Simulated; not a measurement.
CsCaH3:
```
CELL_PARAMETERS angstrom
      4.54054     0.00000     0.00000
      0.00000     4.54054     0.00000
      0.00000     0.00000     4.54054
ATOMIC_POSITIONS crystal
  Cs 0.00000 0.00000 0.00000
  Ca 0.50000 0.50000 0.50000
  H  0.50000 0.00000 0.50000
  H  0.00000 0.50000 0.50000
  H  0.50000 0.50000 0.00000
```

x, y and z are the axes in which the lattice vectors are written.

Question: Give the high-frequency dielectric tensor and the Born effective charge tensors of the independent atoms from DFPT, PBEsol in a plane-wave PAW code.

Answer: 
ε∞:
```
3.66  0.00  0.00
0.00  3.66  0.00
0.00  0.00  3.66
```
Z* of atom 1 (Cs), rows: field, columns: displacement, in e:
```
1.11  0.00  0.00
0.00  1.11  0.00
0.00  0.00  1.11
```
Z* of atom 2 (Ca), rows: field, columns: displacement, in e:
```
1.92  0.00  0.00
0.00  1.92  0.00
0.00  0.00  1.92
```
Z* of atom 3 (H), rows: field, columns: displacement, in e:
```
-0.95   0.00   0.00
 0.00  -1.13   0.00
 0.00   0.00  -0.95
```

Space group Pm-3m (cubic perovskite). The first step of the workflow began from a Materials Project structure, measured or hypothetical; the Crystallography Open Database copy checked does not list it. Its standing as an ambient phase is unchecked. The PBEsol relaxation kept the symmetry of its start; whether a distortion lowers the energy is not shown. Scalar-relativistic: spin–orbit coupling is off unless named, which matters more the heavier the elements.

Potentials: the later of the program's two PAW sets.
